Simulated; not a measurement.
Mg$_{2}$H$_{6}$Os:
```cif
data_H24Mg8Os4
_chemical_formula_sum 'Mg8 H24 Os4'
_space_group_name_H-M_alt 'Fm-3m'
_space_group_IT_number 225
_space_group_name_Hall '-F 4 2 3'
_cell_length_a 6.64374
_cell_length_b 6.64374
_cell_length_c 6.64374
_cell_angle_alpha 90.000
_cell_angle_beta 90.000
_cell_angle_gamma 90.000
loop_
_atom_site_label
_atom_site_type_symbol
_atom_site_symmetry_multiplicity
_atom_site_Wyckoff_symbol
_atom_site_fract_x
_atom_site_fract_y
_atom_site_fract_z
_atom_site_occupancy
Mg1 Mg 8 c 0.25000 0.25000 0.25000 1
H1 H 24 e 0.00000 0.00000 0.25339 1
Os1 Os 4 a 0.00000 0.00000 0.00000 1
```
(The calculation used a cell of 9 atoms; values per cell refer to that cell.)

Relaxed with r²SCAN.

Problem. Decompose the optical modes at the zone centre into irreducible representations, and say which are infrared and Raman allowed.

Solution. Point group m-3m: Γ_opt = A1g + Eg + T1g + 3T1u + 2T2g + T2u. Infrared: T1u. Raman: A1g, Eg, T2g.

Problem. Assign frequencies (DFPT, the unnamed program at the r²SCAN level (PAW); without the LO–TO term).

Solution. T1g 115i, T1u 171, T2g 217, T2u 763, T2g 816, T1u 844, T1u 1889, Eg 2089, A1g 2150 cm⁻¹.

The workflow started from a Materials Project entry (that database holds measured and hypothetical structures alike); the Crystallography Open Database copy checked does not list it. Whether it is the stable phase at ambient conditions was not checked. The r²SCAN relaxation kept the symmetry of its start. At this level the phase is dynamically unstable (imaginary phonons). No spin polarisation was allowed. Spin–orbit coupling is left out wherever it is not named.

Potentials: the later of the program's two PAW sets.
